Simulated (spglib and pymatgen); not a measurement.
## Sr(CdP)₂ in P-3m1

```cif
data_Cd2P2Sr
_chemical_formula_sum 'Sr1 Cd2 P2'
_space_group_name_H-M_alt 'P-3m1'
_space_group_IT_number 164
_space_group_name_Hall '-P 3 2"'
_cell_length_a 4.35952
_cell_length_b 4.35952
_cell_length_c 7.31153
_cell_angle_alpha 90.000
_cell_angle_beta 90.000
_cell_angle_gamma 120.000
loop_
_atom_site_label
_atom_site_type_symbol
_atom_site_symmetry_multiplicity
_atom_site_Wyckoff_symbol
_atom_site_fract_x
_atom_site_fract_y
_atom_site_fract_z
_atom_site_occupancy
Sr1 Sr 1 a 0.00000 0.00000 0.00000 1
Cd1 Cd 2 d 0.66667 0.33333 0.36513 1
P1 P 2 d 0.33333 0.66667 0.25433 1
```

Q: How many optical modes are there at Γ, of which symmetry, and which show in IR and Raman spectra?

A: Point group -3m, 5 atoms in the primitive cell, 15 modes. Γ = 2A1g + 2Eg + 3A2u + 3Eu. Acoustic: A2u + Eu. IR active: 2A2u + 2Eu. Raman active: 2A1g + 2Eg. Silent: none. (Labels as in phonopy's character tables, standard setting.)

The structure is the DFT-relaxed one (GGA, GGA+U or r2SCAN) of Materials Project entry mp-8277. Worked out with spglib and pymatgen to 0.01 Å.
